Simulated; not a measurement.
SnSe:
```
SnSe
1.0
    1.93722    -5.79098     0.00000
    1.93722     5.79098     0.00000
    0.00000     0.00000     6.04928
Sn Se
2 2
Direct
  0.15574   0.84426   0.25000
  0.84426   0.15574   0.75000
  0.81884   0.18116   0.25000
  0.18116   0.81884   0.75000
```

Relaxed with r²SCAN+D4. Special points in fractions of this cell's reciprocal vectors: Γ (0.000, 0.000, 0.000); Y (-0.500, 0.500, 0.000); C0 (-0.278, 0.722, 0.000); Σ0 (0.278, 0.278, 0.000); Z (0.000, 0.000, 0.500); A0 (0.278, 0.278, 0.500); E0 (-0.278, 0.722, 0.500); T (-0.500, 0.500, 0.500); S (0.000, 0.500, 0.000); R (0.000, 0.500, 0.500).

List the band energies nearest the valence-band maximum at these points for the unnamed program at the r²SCAN+D4 with spin–orbit coupling level (PAW).

In eV from the valence-band maximum; about four levels below and three above (degenerate sets whole), none deeper than 8.9 eV; points with the same levels are listed once.

```csv
k,below,above
Γ,-1.45 -1.45 -1.23 -1.23,2.16 2.16 3.42 3.42
Y,-1.38 -1.38 -0.05 -0.05,0.97 0.97 2.93 2.93
C0,-2.21 -2.21 -1.22 -1.22,1.38 1.38 2.52 2.52
Z,-1.68 -1.68 -1.68 -1.68,2.12 2.12 2.12 2.12
A0,-0.81 -0.81 -0.78 -0.78,1.44 1.44 1.46 1.46
T,-0.52 -0.52 -0.52 -0.52,1.73 1.73 1.73 1.73
S,-2.05 -2.05 -1.63 -1.63,1.79 1.79 1.87 1.87
R,-0.84 -0.84 -0.84 -0.84,1.44 1.44 1.44 1.44
```

Space group Cmcm. This is a known high-temperature phase of the composition, computed here at zero pressure and temperature. The cell was relaxed with r²SCAN+D4 under the symmetry of its start. At this level the phase is dynamically unstable (imaginary phonons).

Potentials: the later of the program's two PAW sets.
